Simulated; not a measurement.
## Property card for FeBiO3

FeBiO₃:
```yaml
crystal:
  lattice:
    - [5.20163, 0.00000, 0.00000]
    - [0.00000, 5.20163, 0.00000]
    - [0.00000, 0.00000, 4.76896]
  atoms:
    - { symbol: Fe, position: [0.00000, 0.00000, 0.47489] }
    - { symbol: Fe, position: [0.50000, 0.50000, 0.47489] }
    - { symbol: Bi, position: [0.00000, 0.50000, 0.04086] }
    - { symbol: Bi, position: [0.50000, 0.00000, 0.04086] }
    - { symbol: O, position: [0.50000, 0.50000, 0.85952] }
    - { symbol: O, position: [0.00000, 0.00000, 0.85952] }
    - { symbol: O, position: [0.25000, 0.75000, 0.33336] }
    - { symbol: O, position: [0.25000, 0.25000, 0.33336] }
    - { symbol: O, position: [0.75000, 0.25000, 0.33336] }
    - { symbol: O, position: [0.75000, 0.75000, 0.33336] }
```
The run is spin-polarised; directions of the spins, atom by atom: ↓ ↑ 0 0 ↑ ↓ 0 0 0 0.

Space group P4mm (No. 99); conventional cell a = b = 3.6781 Å, c = 4.7690 Å, α = β = γ = 90.00°.

Method: DFT-PBEsol with PAW potentials. Structure relaxed to zero pressure with the same functional. Other levels are named where they apply.

**Cell and energy**

```
Quantity                                                        Value
-----------------------------------------------------  --------------
Volume per atom                                              12.90 Å³
Density                                                    8.05 g/cm³
Formation energy from the elements (no fitted shifts)  -1222 meV/atom
```

**Electronic structure**

```
Property                                                 Value
-----------------------  -------------------------------------
Band gap                 0.41 eV (smallest direct gap 0.41 eV)
Valence-band maximum                                      at Z
Conduction-band minimum                                   at Γ
Electron effective mass    1.3, 1.6, 1.6 mₑ (principal values)
```

**Magnetism**

```
Quantity                   Result
--------------  -----------------
Magnetic order  antiferromagnetic
Net moment       0.00 μB per atom
```

**Mechanics**

```
Quantity                               Value
----------------------------------  --------
Bulk modulus (Birch–Murnaghan fit)  91.0 GPa
Pressure derivative B′                   4.3
```

**Dielectric response**

```
Property                                                                  Result
----------------------------------------  --------------------------------------
Electronic dielectric constant ε∞ (DFPT)               10.6 (xx = yy), 8.46 (zz)
Born charges (a third of the trace)       Fe +3.29, Bi +4.81, O -2.78 to -2.66 e
```

**Phonons**

```
Item                                                                         Result
--------------------------------------------------  -------------------------------
Highest zone-centre frequency (without LO–TO term)                         636 cm⁻¹
Zone-centre stability                               unstable, softest mode 57i cm⁻¹
```

The first step of the workflow began from a Materials Project structure, measured or hypothetical; the Crystallography Open Database copy checked does not list it. It is not the phase usual at ambient conditions (space group No. 161). The PBEsol relaxation kept the symmetry of its start, as lowered by the spin order. Spin order of the final state: antiferromagnetic, chosen from 5 collinear starts compared on coarse meshes (ties went to the first, and starts can fall back to one state), not a proven ground state. No Hubbard U is applied. The structure is a polar perovskite strongly elongated along c, in which Fe has five near oxygen neighbours. Point labels and valley counts follow the cell and symmetry of the run, lower than the named group. The references are the lowest solids computed at this level, not always the standard phases (solids in place of the gases). Scalar-relativistic: spin–orbit coupling is off unless named, which matters more the heavier the elements.

Potentials: the earlier of the program's two PAW sets. The files were generated under PBE; for other functionals the program regenerates the frozen cores, and for LDA and PBEsol the local potential too.
